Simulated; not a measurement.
**Al₂Pd: course of a relaxation**

Theory: DFT PBEsol, scalar-relativistic, plane waves, PAW. Settings: 420 eV cutoff, 12×12×12 k-mesh, Gaussian smearing of 0.10 eV, no spin polarisation.

What was changed in Al2Pt: Pt → Pd on all its sites, cell and atoms relaxed.

Command:

```bash
dft run input.yaml --threads 1 --pin off --max-ram 2560MiB --backend cpu --events-out ev --progress --plain --runs-dir out
```

Input:

```yaml
crystal:
  lattice:
    - [0.0, 2.9638668837, 2.9638668837]
    - [2.9638668837, 0.0, 2.9638668837]
    - [2.9638668837, 2.9638668837, 0.0]
  atoms:
    - { symbol: Al, position: [0.25, 0.25, 0.25] }
    - { symbol: Al, position: [0.75, 0.75, 0.75] }
    - { symbol: Pd, position: [0.0, 0.0, 0.0] }
basis:
  ecutwfc: 420
kpoints:
  mp_grid: { grid: [12, 12, 12] }
hamiltonian:
  xc: pbesol
scf:
  occupations: { method: gaussian, width: 0.1 }
output:
  forces: true
  stress: true
  eigenvalues: true
relax:
  adjacent_minimum: "off"
  f_tol: 0.01
  max_steps: 60
  cell: { stress_tol: 0.1 }
```

F is the free energy. Steps run on the plane waves of an earlier cell, but the last one, and at times one on the way, on a freshly chosen basis, so a repeated geometry can differ a little in energy.

Steps:

| step | F − F(1) (eV) | largest force component (eV/Å) | V (Å³/atom) | P (GPa) |
| --- | --- | --- | --- | --- |
| 1 | 0.0000 | 0.000 | 17.357 | -2.33 |
| 2 | -0.0080 | 0.000 | 16.958 | 0.33 |
| 3 | -0.0081 | 0.000 | 17.007 | -0.01 |
| 4 | -0.0078 | 0.000 | 17.007 | -0.01 |

Relaxed structure:

```cif
data_structure
_symmetry_space_group_name_H-M 'P 1'
_symmetry_Int_Tables_number 1
_cell_length_a 4.1632
_cell_length_b 4.1632
_cell_length_c 4.1632
_cell_angle_alpha 60.000
_cell_angle_beta 60.000
_cell_angle_gamma 60.000
_cell_volume 51.02
loop_
_atom_site_label
_atom_site_type_symbol
_atom_site_fract_x
_atom_site_fract_y
_atom_site_fract_z
_atom_site_occupancy
Al1 Al 0.25000 0.25000 0.25000 1
Al2 Al 0.75000 0.75000 0.75000 1
Pd1 Pd 0.00000 0.00000 0.00000 1
```

The structure is cubic, space group Fm-3m (No. 225). Conventional cell: a = 5.888 Å, b = 5.888 Å, c = 5.888 Å, α = 90.00°, β = 90.00°, γ = 90.00°. Al (site symmetry -43m) is surrounded by 4 Pd at 2.55 Å. Around Pd (site symmetry m-3m) lie 8 Al at 2.55 Å.

The run converged. Time: 20 s on 1 thread of Arm Neoverse N1 (shared host), peak memory 0.35 GiB.